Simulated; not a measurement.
The cell below belongs to a search over invented structures; it isn't taken from experiment.

Input and command of a plane-wave DFT calculation:

```yaml
crystal:
  lattice:
    - [5.8947543516, 0.0, 0.0]
    - [0.0, 5.8947543516, 0.0]
    - [0.0, 0.0, 5.8947543516]
  atoms:
    - { symbol: Na, position: [0.0, 0.5, 0.0] }
    - { symbol: Na, position: [0.0, 0.0, 0.5] }
    - { symbol: Na, position: [0.5, 0.0, 0.0] }
    - { symbol: Li, position: [0.5, 0.5, 0.0] }
    - { symbol: Li, position: [0.0, 0.5, 0.5] }
    - { symbol: Li, position: [0.5, 0.0, 0.5] }
    - { symbol: Se, position: [0.0, 0.0, 0.0] }
basis:
  ecutwfc: 420
kpoints:
  mp_grid: { grid: [6, 6, 6] }
hamiltonian:
  xc: pbe
scf:
  occupations: { method: gaussian, width: 0.1 }
output:
  forces: true
  stress: true
  eigenvalues: true
  write_density: true
  write_potential: true
  elf: true
  volumetric_format: npy
relax:
  adjacent_minimum: "off"
  f_tol: 0.01
  max_steps: 80
  cell: { stress_tol: 0.05 }
```

```bash
dft run input.yaml --threads 1 --pin off --max-ram 2048MiB --backend cpu --events-out ev --progress --plain --runs-dir out
```

Processor: Arm Neoverse N1, 1 thread, on a host shared with other jobs.

Question: Estimate time, memory and problem size.

Answer: About 63 s, peak memory 0.47 GiB. It solves 33 bands at 20 k points (after reduction by symmetry) with about 4067 plane waves (on the last cell), in 30 SCF iterations over 4 ionic steps.
